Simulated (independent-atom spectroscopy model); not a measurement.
Calculated for a thin film: kinematic factor at the mean atomic weight, Rutherford cross section in the laboratory frame with L'Ecuyer screening, area = atoms × cross section. Energy loss, isotope splitting and nuclear resonances are left out, resolution is ideal, and atoms about as light as the ion give no peak. Conditions: 0.2 MeV ¹H ions, scattering angle 150°.

Q: Which composition gives this spectrum?

```tsv
energy (keV)	relative intensity
115.9	5.0
158.1	48.7
185.8	100.0
```

In this model the signal per atom, relative to the largest, is 0.0167 for the peak at 115.9, 0.122 for the peak at 158.1, 1.00 for the peak at 185.8.

A. Li₃VO₄
B. Li₃V₈O₁₁
C. Li₃V₅O₁₂
D. Li₃V₅O₈

A: A. Assignments: 115.9 Li, 158.1 O, 185.8 V. Intensity over signal per atom gives Li 5.0/0.0167 ≈ 300, O 48.7/0.122 ≈ 400, V 100.0/1.00 ≈ 100, in the ratio 3 : 4 : 1.
